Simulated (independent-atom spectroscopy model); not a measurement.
**X-ray reflectivity of SrTiO₃ / NbN / La / TaN / InP**

Simulated: specular X-ray reflectivity by Parratt recursion with Névot-Croce roughness and Henke factors; no beam divergence or background; θ is the grazing angle of incidence, not 2θ. Photon energy 8047.8 eV; layers from the top.

```
 layer  density (g/cm³)  thickness (nm)  roughness of its top (nm)
SrTiO₃             4.44            5.27                       0.22
   NbN             7.93             9.4                       0.72
    La             5.94            4.55                       0.52
   TaN            14.19            19.8                       0.54
   InP             4.81       substrate                       0.95
```

(θ (°), log₁₀ R): (0.080, -0.01), (0.110, -0.01), (0.140, -0.02), (0.170, -0.02), (0.200, -0.03), (0.230, -0.04), (0.260, -0.05), (0.290, -0.06), (0.320, -0.09), (0.350, -0.14), (0.380, -0.34), (0.410, -2.48), (0.440, -0.66), (0.470, -0.60), (0.500, -0.90), (0.530, -1.39), (0.560, -1.16), (0.590, -1.25), (0.620, -1.93), (0.650, -3.30), (0.680, -2.59), (0.710, -1.79), (0.740, -1.59), (0.770, -1.80), (0.800, -2.26), (0.830, -2.32), (0.860, -2.52), (0.890, -4.07), (0.920, -2.75), (0.950, -2.46), (0.980, -2.68), (1.010, -2.99), (1.040, -2.90), (1.070, -3.15), (1.100, -4.78), (1.130, -3.42), (1.160, -3.10), (1.190, -3.27), (1.220, -3.60), (1.250, -3.69), (1.280, -3.95), (1.310, -3.98), (1.340, -3.50), (1.370, -3.35), (1.400, -3.42), (1.430, -3.54), (1.460, -3.64), (1.490, -3.99), (1.520, -5.02), (1.550, -4.23), (1.580, -3.79), (1.610, -3.68), (1.640, -3.66), (1.670, -3.68), (1.700, -3.84), (1.730, -4.28), (1.760, -5.20), (1.790, -4.79), (1.820, -4.42), (1.850, -4.29)

The reflectivity stays below one half from 0.38° on. Away from its ends the grid shows 9 minima deeper than 0.02 in log₁₀ R, and log₁₀ R is -4.3 at 1.85°. Above the critical angle this step would barely resolve the fastest fringes.
